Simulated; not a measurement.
Hypothetical GaGeO₃ (P4mm, PbTiO₃ type, no magnetic moments set), relaxed with LDA (plane waves, PAW): a = b = 3.452 Å, c = 4.689 Å, α = β = γ = 90.00°.

| Item | Value |
|---|---|
| ΔH_f (eV/atom) | -1.34 |

Task: The same phase is relaxed and computed with r²SCAN+D4 in the same code. What are the cell and these values now?

Result: a = b = 3.4832 Å, c = 4.7199 Å, α = β = γ = 90.00°.

- ΔH_f (eV/atom) = -1.31

Typed or built starts, not in the databases checked: GaGeO3, P4mm (Ga on 1b, Ge on 1a, O on 2c, O on 1b). All cells were relaxed under the symmetry of their starts (and spin orders); stability against distortions was not tested throughout. Scalar-relativistic: spin–orbit coupling is off unless named, which matters more the heavier the elements.

Potentials: the earlier of the program's two PAW sets. The files were generated under PBE; for other functionals the program regenerates the frozen cores, and for LDA and PBEsol the local potential too.

The program is a plane-wave DFT code.

Formation energies count from the lowest solids of the elements computed at the same level, not from gases.
